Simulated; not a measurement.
## La4MgTi3O12: field gradients at two levels of theory

Cell: a computed structure from the Materials Project (it need not be an observed phase), atoms as given.

Space group P-1 (No. 2); a = 5.5973, b = 5.6586, c = 7.9360 Å, α = 90.11°, γ = 90.17°.

```csv
site,Wyckoff,site symmetry,x,y,z
La1,2i,1,0.0067,0.0386,0.2535
La2,2i,1,0.4926,0.5434,0.2540
Mg,1f,-1,0.5000,0.0000,0.5000
Ti6,1c,-1,0.0000,0.5000,0.0000
Ti7,1g,-1,0.0000,0.5000,0.5000
Ti8,1d,-1,0.5000,0.0000,0.0000
O9,2i,1,0.0761,0.5179,0.7486
O10,2i,1,0.2159,0.7846,0.0400
O11,2i,1,0.1989,0.7891,0.4573
O12,2i,1,0.2864,0.2848,0.0422
O13,2i,1,0.2895,0.3023,0.4590
O14,2i,1,0.4182,0.0223,0.7548
```

One atom of each set is listed.

First run. All values are calculated (DFT, PBE, plane waves and PAW, scalar-relativistic, 420 eV cutoff, Γ-centred 6×6×4 k-points, Fermi–Dirac smearing 0.05 eV), not measured.

```
site  V_zz (10²¹ V/m²)     η
 La1             -9.97  0.51
 La2            -11.16  0.54
  Mg              0.28  0.80
 Ti6             -1.25  0.69
 Ti7             -1.39  0.53
 Ti8             -1.94  0.41
  O9             -1.10  0.82
 O10             -1.25  0.35
 O11             -1.46  0.83
 O12             -1.37  0.32
 O13              1.16  0.98
 O14             -0.61  0.55
```

Second run. The same atoms and settings, except that the functional is r2SCAN and the cutoff is 500 eV.

(1) Given the first result, estimate the second.

Answers

(1) 

```
site    V_zz     η  change of V_zz
 La1  -10.22  0.53           -0.25
 La2  -11.40  0.57           -0.24
  Mg    0.28  0.80            0.00
 Ti6   -1.45  0.47           -0.20
 Ti7   -1.45  0.19           -0.06
 Ti8   -1.81  0.40           +0.13
  O9   -1.09  0.83           +0.01
 O10   -1.24  0.30           +0.01
 O11   -1.46  0.74            0.00
 O12   -1.35  0.31           +0.02
 O13   -1.15  0.91               –
 O14   -0.64  0.54           -0.03
```

The largest change of V_zz along a kept axis is on La1, from -9.97 to -10.22. In per cent, |V_zz| changes by +2 to +3 on La (all sites that start above 2). Where |V_zz| stays above 0.1 and the axes keep their order, η moves most on Ti7, from 0.53 to 0.19. On O13 the largest principal value lies along another axis in the second run, so the two V_zz can't be compared directly.

The run finds no gap above 0.1 eV (a metal, or nearly one), so the gradients can move by 10 % or more with the k-mesh. Without spin–orbit coupling (the program notes it for La) the gradients can shift by some per cent, and by up to a factor of two, as the program warns. Semilocal functionals can leave a metal where correlation in the d or f shell opens a gap in the real compound, and that would change the values at and beside Ti.

Run times: of two timed runs behind this (inputs of 20 atoms), the shorter took 1.9 min of wall time and the longer 4.6 min, on 2 threads of Arm Neoverse V2. Launch command: `dft run input.yaml --threads 2 --pin off --max-ram 5120MiB --backend cpu --events-out ev --progress --plain --runs-dir out`. The hosts were shared, so the times are rough. The program was a development build.
